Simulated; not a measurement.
A run. Input:

Input:
```yaml
crystal:
  lattice:
    - [0.0, 1.7819456298, 1.7819456298]
    - [1.7819456298, 0.0, 1.7819456298]
    - [1.7819456298, 1.7819456298, 0.0]
  atoms:
    - { symbol: Cu, position: [0.0, 0.0, 0.0] }
kpoints:
  mp_grid: { grid: [20, 20, 20] }
basis: { xc_grid: 2 }
hamiltonian:
  xc: pbesol
  pseudopotentials: { paw: { folder: ./paw }, kind: paw }
scf:
  occupations: { method: gaussian, width: 0.1 }
relax:
  f_tol: 0.002
  max_steps: 60
  cell: { stress_tol: 0.03 }
output: { eigenvalues: true }
```

Output (shortened):

```
Pseudopotential: Cu, paw, valence charge 19
Functional definition: PBEsol
Crystal: 1 atoms, lattice volume = 11.317 Å³
Basis set: ecut = 420 eV, 229 PW (Γ), exchange–correlation on 36×36×36 points (8 copies of the dense FFT grid, shifted against one another)
Bands: 14, of which v1, the nominal top of the filled ones, is band 10 counted from 1 (9 counted from 0)
Symmetry: 48 space group operations
Space group: Fm-3m (ITA 225), of the structure as read, at distance tolerance 2.2e-5 Å
k-points: 256 of 8000
SCF iter   1: F=—  HF=-6589.882364 eV  |F-HF|=—  |Δ(HF+E_count)|=         —  Δρ=2.99e-1  dr2=5.94e0  ethr=3.10e-3  ⟨swp⟩=5.0  Hψ=17145  notcnv=0
preconditioner: auto → none
SCF iter   2: F=—  HF=-6588.800097 eV  |F-HF|=—  |Δ(HF+E_count)|=    1.08e0  Δρ=3.55e-2  dr2=1.06e-1  ethr=3.10e-3  ⟨swp⟩=2.6  Hψ=8650  notcnv=0  defer=88
SCF iter   3: F=—  HF=-6588.784461 eV  |F-HF|=—  |Δ(HF+E_count)|=   1.56e-2  Δρ=1.90e-2  dr2=2.74e-2  ethr=5.56e-4  ⟨swp⟩=1.0  Hψ=5028  notcnv=0  defer=88
SCF iter   4: F=—  HF=-6588.781487 eV  |F-HF|=—  |Δ(HF+E_count)|=   2.97e-3  Δρ=8.91e-4  dr2=3.25e-5  ethr=1.44e-4  ⟨swp⟩=1.0  Hψ=3482  notcnv=0  defer=88
SCF iter   5: F=—  HF=-6588.781528 eV  |F-HF|=—  |Δ(HF+E_count)|=   4.07e-5  Δρ=8.90e-5  dr2=2.88e-7  ethr=1.71e-7  ⟨swp⟩=2.0  Hψ=5091  notcnv=0  defer=88
SCF iter   6: F=—  HF=-6588.781528 eV  |F-HF|=—  |Δ(HF+E_count)|=   3.68e-7  Δρ=4.15e-5  dr2=1.13e-7  ethr=5.26e-10  ⟨swp⟩=6.7  Hψ=15884  notcnv=0
SCF iter   7: F=-6588.781528 eV  HF=-6588.781528 eV  |F-HF|=1.79e-10  |Δ(HF+E_count)|=  9.19e-11  Δρ=2.89e-6  dr2=5.57e-10  ethr=5.26e-10  ⟨swp⟩=3.0  Hψ=9503  notcnv=0
SCF 1 converged in 7 iterations: F = -6588.781528 eV  dr2 = 5.57e-10
relax step   1: F+E_penalty+E_count = -6588.78152846 eV  Δ(F+E_penalty+E_count) = +0.000e0 eV  max|allowed force component| = 0.000e0 eV/Å  Δτ_max = 0.0000 Å  P = -0.087 GPa  Ω = 11.317 Å³  (7 SCF iters, dr2 threshold 1.00e-7 eV, accepted)
Crystal: 1 atoms, lattice volume = 11.314 Å³
iter 1 solved again at ethr=3.51e-9 eV; its pass at ethr=3.10e-3 eV (dr2=6.66e-7 eV) is discarded
SCF iter   1: F=—  HF=-6588.781532 eV  |F-HF|=—  |Δ(HF+E_count)|=         —  Δρ=9.55e-5  dr2=6.47e-7  ethr=3.51e-9  ⟨swp⟩=1.0  Hψ=19736  notcnv=0
preconditioner: auto → none
iter 2 did not close the SCF: its close was put off for the readings that it lacked (scf_convergence_deferred on its scf_iter line)
SCF iter   2: F=-6588.781532 eV  HF=-6588.781532 eV  |F-HF|=1.06e-8  |Δ(HF+E_count)|=   7.59e-7  Δρ=1.08e-5  dr2=3.18e-9  ethr=3.40e-9  ⟨swp⟩=2.4  Hψ=4983  notcnv=0
iter 3 did not close the SCF: its close was put off for the readings that it lacked (scf_convergence_deferred on its scf_iter line)
SCF iter   3: F=-6588.781532 eV  HF=-6588.781532 eV  |F-HF|=8.29e-10  |Δ(HF+E_count)|=   4.27e-9  Δρ=4.47e-6  dr2=1.77e-9  ethr=1.68e-11  ⟨swp⟩=2.0  Hψ=6030  notcnv=0
iter 4 did not close the SCF: its close was put off for the readings that it lacked (scf_convergence_deferred on its scf_iter line)
SCF iter   4: F=-6588.781532 eV  HF=-6588.781532 eV  |F-HF|=1.17e-10  |Δ(HF+E_count)|=  6.73e-11  Δρ=1.85e-6  dr2=2.80e-10  ethr=9.32e-12  ⟨swp⟩=2.0  Hψ=4759  notcnv=0
iter 5 did not close the SCF: its close was put off for the readings that it lacked (scf_convergence_deferred on its scf_iter line)
SCF iter   5: F=-6588.781532 eV  HF=-6588.781532 eV  |F-HF|=7.28e-12  |Δ(HF+E_count)|=  1.64e-10  Δρ=4.09e-7  dr2=1.41e-11  ethr=1.47e-12  ⟨swp⟩=2.0  Hψ=4989  notcnv=0
SCF iter   6: F=-6588.781532 eV  HF=-6588.781532 eV  |F-HF|=9.09e-13  |Δ(HF+E_count)|=  7.28e-12  Δρ=4.46e-8  dr2=1.68e-13  ethr=1.00e-12  ⟨swp⟩=1.0  Hψ=8193  notcnv=0
SCF 2 converged in 6 iterations: F = -6588.781532 eV  dr2 = 1.68e-13
relax step   2: F+E_penalty+E_count = -6588.78153164 eV  Δ(F+E_penalty+E_count) = -3.172e-6 eV  max|allowed force component| = 0.000e0 eV/Å  Δτ_max = 0.0000 Å  P = -0.045 GPa  Ω = 11.314 Å³  energy of the carried Pulay correction = +2.012e-6 eV  (6 SCF iters, …
Crystal: 1 atoms, lattice volume = 11.311 Å³
iter 1 solved again at ethr=4.25e-9 eV; its pass at ethr=3.10e-3 eV (dr2=8.08e-7 eV) is discarded
SCF iter   1: F=—  HF=-6588.781535 eV  |F-HF|=—  |Δ(HF+E_count)|=         —  Δρ=1.05e-4  dr2=7.86e-7  ethr=4.25e-9  ⟨swp⟩=1.0  Hψ=19747  notcnv=0
preconditioner: auto → none
SCF iter   2: F=—  HF=-6588.781534 eV  |F-HF|=—  |Δ(HF+E_count)|=   5.42e-7  Δρ=1.29e-4  dr2=9.27e-7  ethr=4.13e-9  ⟨swp⟩=2.1  Hψ=5128  notcnv=0
SCF iter   3: F=—  HF=-6588.781534 eV  |F-HF|=—  |Δ(HF+E_count)|=   2.49e-7  Δρ=8.74e-6  dr2=7.32e-9  ethr=4.13e-9  ⟨swp⟩=2.0  Hψ=4831  notcnv=0
SCF iter   4: F=-6588.781534 eV  HF=-6588.781534 eV  |F-HF|=9.71e-10  |Δ(HF+E_count)|=  3.61e-10  Δρ=4.32e-6  dr2=4.71e-10  ethr=2.64e-11  ⟨swp⟩=3.1  Hψ=9520  notcnv=0
SCF 3 converged in 4 iterations: F = -6588.781534 eV  dr2 = 4.71e-10
relax step   3: F+E_penalty+E_count = -6588.78153421 eV  Δ(F+E_penalty+E_count) = -2.576e-6 eV  max|allowed force component| = 0.000e0 eV/Å  Δτ_max = 0.0000 Å  P = +0.000 GPa  Ω = 11.311 Å³  energy of the carried Pulay correction = +4.166e-6 eV  (4 SCF iters, …
Crystal: 1 atoms, lattice volume = 11.311 Å³
iter 1 solved again at ethr=6.47e-11 eV; its pass at ethr=3.10e-3 eV (dr2=1.23e-8 eV) is discarded
SCF iter   1: F=—  HF=-6588.781532 eV  |F-HF|=—  |Δ(HF+E_count)|=         —  Δρ=4.43e-6  dr2=4.54e-10  ethr=6.47e-11  ⟨swp⟩=3.8  Hψ=30315  notcnv=0
preconditioner: auto → none
SCF iter   2: F=—  HF=-6588.781532 eV  |F-HF|=—  |Δ(HF+E_count)|=   6.26e-7  Δρ=1.51e-6  dr2=1.55e-10  ethr=2.39e-12  ⟨swp⟩=2.2  Hψ=5928  notcnv=0
SCF iter   3: F=—  HF=-6588.781532 eV  |F-HF|=—  |Δ(HF+E_count)|=  3.50e-10  Δρ=4.66e-6  dr2=1.11e-9  ethr=1.00e-12  ⟨swp⟩=2.0  Hψ=5981  notcnv=0
SCF iter   4: F=—  HF=-6588.781532 eV  |F-HF|=—  |Δ(HF+E_count)|=  2.33e-10  Δρ=1.62e-6  dr2=5.64e-11  ethr=1.00e-12  ⟨swp⟩=2.0  Hψ=6034  notcnv=0
SCF iter   5: F=-6588.781532 eV  HF=-6588.781532 eV  |F-HF|=1.82e-12  |Δ(HF+E_count)|=  1.11e-10  Δρ=2.24e-7  dr2=1.21e-12  ethr=1.00e-12  ⟨swp⟩=3.0  Hψ=14550  notcnv=0
SCF 4 converged in 5 iterations: F = -6588.781532 eV  dr2 = 1.21e-12
relax step   4: F+E_penalty+E_count = -6588.78153175 eV  Δ(F+E_penalty+E_count) = +2.465e-6 eV  max|allowed force component| = 0.000e0 eV/Å  Δτ_max = 0.0000 Å  P = +0.000 GPa  Ω = 11.311 Å³  stress off target by 8.75e-5 GPa  SCF on the basis re-selected at …
basis re-selected at this cell: Δ(F+E_penalty+E_count) = +2.465e-6 eV, ΔP = +0.000 GPa vs the last step
SCF converged after 5 iterations
Stability not checked: this state was not tested for a lower state beside it, because too few of the mixer's solves of this state at the end of the SCF gave a …
Free energy (F): -6588.781532 eV
Harris-Foulkes:  -6588.781532 eV  (|F-HF|=1.82e-12)
Internal energy: -6588.780200 eV  (E = F + TS)
E sigma→0 (E₀):  -6588.780866 eV
Entropy (-TS):   -0.001332 eV (-1.332 meV/atom)
Fermi energy:    17.065318 eV
--- Per-component energies (eV) ---
  E_band       = -353.754807
  E_kinetic    = 262.897089
  E_local      = -4422.729067  (includes V_loc(G=0)·N_el)
  E_nonlocal   = 890.309794
  E_hartree    = 1871.809906
  E_xc         = -69.115194
  E_vxc        = -89.593932  (∫ρ·V_xc dr)
  E_paw        = -1777.855130  (= ΣΔE_a)
  E_vpaw       = -738.259382  (= ΣTr[D̂ρ^β])
  E_aug_tail   = 0.000803  (compensation charges beyond the density's cutoff)
  E_ewald      = -3344.304604
  E_core_change = 0.206203  (= ΣΔE_core)
  E_smearing   = -0.001332  (= −TS)
  E_closure    = 0.000000  (closes the sum)
  Σ components = -6588.781532   (vs F -6588.781532, Δ=0.00e0)
  [band-id]    e_kinetic+e_local+e_nonlocal+2·e_hartree+e_vxc+e_vpaw+e_augmentation_tail = -353.754883   (vs E_band -353.754807, Δ=-7.68e-5)
--- Forces (eV/Å), atoms counted from 1 ---
  atom   1  Cu     0.00000000     0.00000000     0.00000000
  max |Σ_I F_I| component: 0.0 eV/Å
--- Stress (GPa, compression-positive) ---
        0.000087       0.000000       0.000000
        0.000000       0.000087       0.000000
        0.000000       0.000000       0.000087
  P = ⅓ Tr σ = 0.0001 GPa (0.001 kbar)
--- Band table (eV; the first three rows and the last of 256) ---
  k-point 0: bands = ["-95.2636", "-52.7149", "-52.7149", "-52.7149", "7.3230", "13.9563", "13.9563", "13.9563", "14.8584", "14.8584", "40.0403", "42.9015", "42.9015", "42.9015"]
  k-point 1: bands = ["-95.2632", "-52.7180", "-52.7153", "-52.7153", "7.4169", "13.9348", "13.9752", "13.9752", "14.8507", "14.8507", "39.5721", "41.6110", "42.5865", "42.5865"]
  k-point 2: bands = ["-95.2619", "-52.7271", "-52.7167", "-52.7167", "7.6958", "13.8753", "14.0260", "14.0260", "14.8333", "14.8333", "37.5936", "40.8690", "41.9840", "41.9840"]
  k-point 255: bands = ["-95.2402", "-52.8005", "-52.8005", "-52.7646", "12.7349", "13.3914", "13.3914", "14.8083", "15.6262", "23.4122", "23.4122", "25.5940", "26.2157", "45.8859"]
--- Relaxed structure (3 steps of the walk, 3 accepted, 1 SCFs on fresh bases) ---
  F+E_penalty+E_count = -6588.78153175 eV   max|allowed force component| = 0.000e0 eV/Å   (the final SCF, on the basis selected at the relaxed cell)
  cell:  # Å, volume = 11.3107 Å³
    - [0.0, 1.7816379672347598, 1.7816379672347598]
    - [1.7816379672347598, 0.0, 1.7816379672347598]
    - [1.7816379672347598, 1.7816379672347598, 0.0]
  atoms:
    - { symbol: Cu, position: [0.0, 0.0, 0.0] }
```

Cost: around 17 core-seconds (rough) on shared cores.

The cell was relaxed with PBEsol under the symmetry of its start. No spin polarisation was allowed.

Potentials: the earlier of the program's two PAW sets. The files were generated under PBE; for other functionals the program regenerates the frozen cores, and for LDA and PBEsol the local potential too.

The program is a plane-wave DFT code.
